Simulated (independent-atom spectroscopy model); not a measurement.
**DyInCu₄: electron backscattering and penetration**

Material: DyInCu₄, density 9.603 g/cm³ (from a DFT-relaxed cell). Monte Carlo simulation with 6000 electron tracks, free-atom Dirac elastic cross sections and the Joy-Luo stopping power; no straggling, secondaries or channelling.

Input settings:

```yaml
task: "sem"
elements: ["Dy", "In", "Cu"]
counts: [1, 1, 4]
density: 9.603   # g/cm^3
beam_energy: [2, 10, 25]   # keV
tilt: 0   # deg
```

Beam tilt 0° from the normal.

| beam (keV) | backscatter coefficient | mean exit energy / beam energy | depth holding 99 % of tracks (nm) | median deposition depth (nm) | radius holding 90 % of exits (nm) |
| --- | --- | --- | --- | --- | --- |
| 2 | 0.36 | 0.71 | 32 | 9.0 | 14 |
| 10 | 0.36 | 0.72 | 320 | 95 | 180 |
| 25 | 0.36 | 0.73 | 1400 | 420 | 780 |

Run: 1.0 s of CPU time on 1 thread of Intel(R) Xeon(R) Processor @ 2.60GHz (shared host), peak memory 0.87 GiB.
